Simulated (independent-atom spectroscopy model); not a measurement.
**Ion backscattering of BaZrF₆**

Material: BaZrF₆, density 4.733 g/cm³ (from a cell in the Crystallography Open Database). Calculated for a thin film: kinematic factor at the mean atomic weight, Rutherford cross section in the laboratory frame with L'Ecuyer screening, area = atoms × cross section. Energy loss, isotope splitting and nuclear resonances are left out, resolution is ideal, and atoms about as light as the ion give no peak.

Conditions: 0.3 MeV ¹H ions, scattering angle 165°.

```csv
energy (keV),assignment,relative intensity,kinematic factor,cross section (b/sr)
243.5,F,15.9,0.8117,1.20
287.3,Zr,51.7,0.9575,23.3
291.5,Ba,100.0,0.9716,45.1
```

Q: How do the shares of the listed intensity compare with the atomic fractions?

A: Ba: 59.7 % of the intensity, 12.5 % of the atoms; Zr: 30.8 % of the intensity, 12.5 % of the atoms; F: 9.5 % of the intensity, 75.0 % of the atoms. The Rutherford cross section grows roughly as Z².
